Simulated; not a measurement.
# Formation energy of AcS in the antiNiAs structure

Level of theory: DFT, LDA, scalar-relativistic, no spin polarisation; plane waves to 600 eV with PAW datasets, Γ-centred 8×8×4 mesh, 0.05 eV Gaussian smearing; PAW files: the program's generated set soft_2.

The structure was built from a prototype; whether the compound forms in it isn't claimed.

Symmetry: P6_3/mmc, No. 194, hexagonal system. The conventional cell has a = 4.172 Å, b = 4.172 Å, c = 7.172 Å, α = 90.00°, β = 90.00°, γ = 120.00°. Ac (site symmetry -6m2) is surrounded by 6 S at 3.00 Å. Around S (site symmetry -3m) lie 6 Ac at 3.00 Å. (Shells end 15 % past the nearest neighbour.)

The elements were computed in their standard states with the same datasets, cutoff and functional (metals past bismuth relaxed, though not below 94.5 % of their measured volumes, the rest of the way estimated from pressure and bulk modulus). Absolute energies hang on the potentials; compare differences alone.

Energy of the relaxed cell (4 atoms, smearing extrapolated to zero): -33099.759 eV. Elements, in eV/atom: Ac -15676.210, S -869.493.

Task: What is the formation energy?

Result: [-33099.759 − (2 × -15676.210 + 2 × -869.493)] / 4 = -2.09 eV/atom, or -201 kJ per mole of atoms.

The value is for 0 K, without zero-point energy. Uncorrected semilocal values for oxides, chalcogenides and halides often miss by tenths of an eV an atom. A negative value shows stability against the elements alone, not against other compounds or structures.

A formal count (Ac³⁺, S²⁻) leaves 1 electron a formula unit beyond the anions' closed shells. It goes into the bands above the anion p states, which fits the metal found.

No spin–orbit coupling, a notable omission for heavy elements.

Wall-clock times with 4 atoms in the input, where recorded: LDA fixed-volume relaxation (4 runs), 11 to 17 s each; LDA single point, 24 s. They ran on 4 threads (processor not recorded). This isn't a like-for-like benchmark. The program was a development build.
